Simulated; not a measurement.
VCl₂O:
```
VCl2O
1.0
   -1.69959     1.78530     6.30020
    1.69959    -1.78530     6.30020
    1.69959     1.78530    -6.30020
V Cl O
1 2 1
Direct
  0.50000   0.00000   0.50000
  0.63069   0.63069   0.00000
  0.36931   0.36931   0.00000
  0.00000   0.00000   0.00000
```
The run started spin-polarised and ended ferromagnetic, with 1.0 μB per cell.

Relaxed with PBEsol. Special points in fractions of this cell's reciprocal vectors: Γ (0.000, 0.000, 0.000); X (0.500, 0.500, -0.500); F2 (0.268, 0.732, -0.268); Σ0 (-0.268, 0.268, 0.268); Y0 (0.270, -0.270, 0.270); U0 (0.730, 0.270, -0.270); R (0.000, 0.500, 0.000); W (0.250, 0.250, 0.250); S (0.500, 0.000, 0.000); T (0.000, 0.000, 0.500).

Task: List the band energies nearest the Fermi level at these points for PBEsol (plane waves, PAW).

Result: In eV from the Fermi level; about four levels below and three above (degenerate sets whole), none deeper than 8.9 eV; points with the same levels are listed once.

| k | below | above |
|---|---|---|
| Γ ↑ | -1.52 -1.41 -0.88 -0.30 | 0.42 2.02 2.11 |
| X ↑ | -1.60 -1.55 -0.81 -0.30 | 0.50 2.17 2.43 |
| F2 ↑ | -1.88 -1.62 -0.48 -0.06 | 0.35 2.13 2.21 |
| Y0 ↑ | -2.79 -2.34 -1.76 -0.72 | 2.16 2.23 2.29 |
| R ↑ | -1.88 -1.61 -0.51 -0.06 | 0.36 2.06 2.38 |
| W ↑ | -3.53 -2.97 -1.87 0.00 | 2.19 2.29 2.35 |
| S ↑ | -2.52 -2.34 -1.91 -0.72 | 2.15 2.27 2.33 |
| T ↑ | -3.53 -2.96 -1.87 0.00 | 2.18 2.29 2.35 |
| Γ ↓ | -2.47 -1.84 -1.61 -1.44 | 0.52 0.63 1.09 |
| X ↓ | -2.54 -2.33 -1.69 -1.59 | 0.52 0.65 1.15 |
| F2 ↓ | -2.45 -2.18 -2.01 -1.63 | 0.30 0.95 1.65 |
| Y0 ↓ | -3.49 -2.77 -2.32 -1.77 | 0.80 2.54 2.84 |
| R ↓ | -2.47 -2.25 -2.00 -1.62 | 0.29 0.96 1.66 |
| W ↓ | -3.64 -3.39 -2.98 -1.88 | 1.80 2.79 2.80 |
| S ↓ | -3.63 -2.49 -2.31 -1.91 | 0.80 2.54 2.87 |
| T ↓ | -3.65 -3.39 -2.97 -1.89 | 1.80 2.79 2.80 |

Space group Immm. The first step of the workflow began from a Materials Project structure, measured or hypothetical; the Crystallography Open Database copy checked does not list it. Whether it is the stable phase at ambient conditions was not checked. The PBEsol relaxation kept the symmetry of its start; whether a distortion lowers the energy is not shown. Magnetic state: ferromagnetic, the only order run, not a proven ground state. The cell computed holds one magnetic atom, so no antiferromagnetic order was within reach. No Hubbard U is applied. A crystal of weakly bound layers computed without a dispersion correction: the cell and the soft elastic constants depend strongly on that. The compound may be a true metal, but semilocal functionals without U, or a wrong spin order, can also close a gap.

Potentials: the later of the program's two PAW sets.
